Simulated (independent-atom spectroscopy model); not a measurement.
Simulated survey. Each area is atoms × Dirac-Hartree-Slater cross section × dipole angular factor (unpolarised light) × TPP-2M mean free path, with flat transmission and tabulated elemental binding energies, so there are no chemical shifts. The TPP-2M gap parameter is set to 0, which shortens the paths if the solid is an insulator. At this photon energy non-dipole terms are ignored and TPP-2M is extrapolated. Listed are full shells bound by more than 14 eV, with kinetic energy above 150 eV and area above 1 % of the strongest (a doublet is listed only if both partners pass the cuts on binding and kinetic energy, and then whole if its stronger partner passes 1 %); Auger lines and the 2s levels of N, O and F are left out, and shallow levels are bands in real solids. Conditions: photon energy 2984.3 eV, 54.7° between source and analyser; density 9.648 g/cm³.

Task: Which composition gives this spectrum?

```csv
binding energy (eV),relative intensity
20.0,5.1
29.2,1.5
29.8,1.0
36.0,1.9
47.3,5.6
50.5,3.0
81.4,3.4
120.8,8.8
124.9,4.7
142.6,39.0
180.1,6.8
271.0,22.0
286.0,11.3
307.2,18.2
311.9,12.8
378.6,9.3
496.5,32.0
521.3,16.9
628.1,15.0
1189.6,100.0
1217.0,52.5
1221.9,70.2
1248.1,27.4
1414.6,26.4
1544.0,59.9
1688.0,27.2
1881.0,17.1
```

In this model the signal per atom, relative to the largest, is 1.00 for the peak at 1189.6, 0.525 for the peak at 1217.0, 0.320 for the peak at 496.5.

A. GdGeRh
B. GdGe₂Rh₂
C. Gd₂Ge₂Rh
D. GdGe₄Rh₆

Result: A. Assignments: 20.0 Gd 5p, 29.2 Ge 3d5/2, 29.8 Ge 3d3/2, 36.0 Gd 5s, 47.3 Rh 4p3/2, 50.5 Rh 4p1/2, 81.4 Rh 4s, 120.8 Ge 3p3/2, 124.9 Ge 3p1/2, 142.6 Gd 4d, 180.1 Ge 3s, 271.0 Gd 4p3/2, 286.0 Gd 4p1/2, 307.2 Rh 3d5/2, 311.9 Rh 3d3/2, 378.6 Gd 4s, 496.5 Rh 3p3/2, 521.3 Rh 3p1/2, 628.1 Rh 3s, 1189.6 Gd 3d5/2, 1217.0 Ge 2p3/2, 1221.9 Gd 3d3/2, 1248.1 Ge 2p1/2, 1414.6 Ge 2s, 1544.0 Gd 3p3/2, 1688.0 Gd 3p1/2, 1881.0 Gd 3s. Intensity over signal per atom gives Gd 100.0/1.00 ≈ 100, Ge 52.5/0.525 ≈ 100, Rh 32.0/0.320 ≈ 100, in the ratio 1 : 1 : 1.
